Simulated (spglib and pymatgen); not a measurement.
# Ba(CdSb)2 structure problem

Given:

```
Ba(CdSb)2
1.0
    4.83140     0.00000     0.00000
   -2.41570     4.18412     0.00000
    0.00000     0.00000     8.15887
Ba Cd Sb
1 2 2
Direct
  0.00000   0.00000   0.00000
  0.66667   0.33333   0.63284
  0.33333   0.66667   0.36716
  0.66667   0.33333   0.26539
  0.33333   0.66667   0.73461
```

Task: Determine the space group and list the independent atoms.

Result: Trigonal, point group -3m, Pearson symbol hP5; the primitive cell holds 5 atoms. Sites, in one of the equivalent choices of origin:

Space group P-3m1 (No. 164); a = 4.8314 Å, b = 4.8314 Å, c = 8.1589 Å, α = 90.00°, β = 90.00°, γ = 120.00°

| atom | site | symmetry | x | y | z |
|---|---|---|---|---|---|
| Ba | 1a | -3m. | 0.0000 | 0.0000 | 0.0000 |
| Cd | 2d | 3m. | 0.3333 | 0.6667 | 0.3672 |
| Sb | 2d | 3m. | 0.6667 | 0.3333 | 0.2654 |

Coordinates from mp-8150 of the Materials Project (computed, not measured). By spglib and pymatgen, symprec 0.01 Å.
